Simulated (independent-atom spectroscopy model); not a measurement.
# Angle-resolved photoemission from 6.1 nm HfN on GaAs

Calculated: angle-resolved photoelectron peak ratio of a uniform film on a substrate, with effective attenuation lengths from TPP-2M inelastic mean free paths (nominal band gaps) corrected for elastic scattering by the single-scattering albedo, Dirac-Hartree-Slater cross sections, magic-angle geometry in the dipole approximation. Angles are from the surface normal. Film HfN (12.43 g/cm³) on GaAs (5.32 g/cm³), photon energy 5414.7 eV, peaks Hf 3d5/2 (film) and As 2p3/2 (substrate).

Attenuation lengths: 3.86 nm for the film peak in the film, 4.17 nm for the substrate peak in the film and 6.23 nm in the substrate.

The ratio is R = R∞·[1 − exp(−d/(L_f cos θ))]/exp(−d/(L_s cos θ)), with L_f and L_s the first two lengths and R∞ = 3.153 the ratio of the bulk signals, which holds the third.

```
emission angle (°)  film/substrate ratio
                 0                  10.8
                10                  11.1
                20                  12.2
                30                  14.3
                40                  18.6
                45                  22.3
                50                  28.1
                55                  37.9
```
